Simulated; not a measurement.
The relaxed structure here is a generated cell of Sn: the first start was made by placing the elements on the sites of a structure type, and the end was not matched to a known phase here, so it may be hypothetical. Known forms of Sn include space group No. 141, 227.

The end point of a relaxation of Sn. Space group P6/mmm (No. 191), AFLOW prototype A_hP1_191_a (A_f, simple hexagonal, known from Sn-rich Hg–Sn alloys). Computed with PBE (plane waves to 420 eV, PAW, scalar-relativistic).

Space group P6/mmm (No. 191); a = b = 3.266 Å, c = 3.082 Å, α = β = 90.00°, γ = 120.00°

```json
[
 {"atom": "Sn", "site": "1a", "symmetry": "6/mmm", "x": "0.0000", "y": "0.0000", "z": "0.0000"}
]
```

```json
{
 "volume_per_atom": "28.46 Å³",
 "density": "6.93 g/cm³",
 "band_gap": "no gap (metallic)",
 "Density of states at the Fermi level": "about 0.56 states/eV/atom (0.05 eV Fermi–Dirac broadening, 16×16×15 k-mesh)",
 "shortest_distances": "Sn–Sn 3.08 Å",
 "k-mesh": "16×16×15"
}
```

No spin polarisation in the result.

The run could not lose the symmetry of its start: the end is stationary, and may be a saddle point rather than a minimum.

It was reached from a disturbed copy of another P6/mmm (No. 191) structure, the relaxed three-atom omega type, against which it lies -0.03 eV/atom.
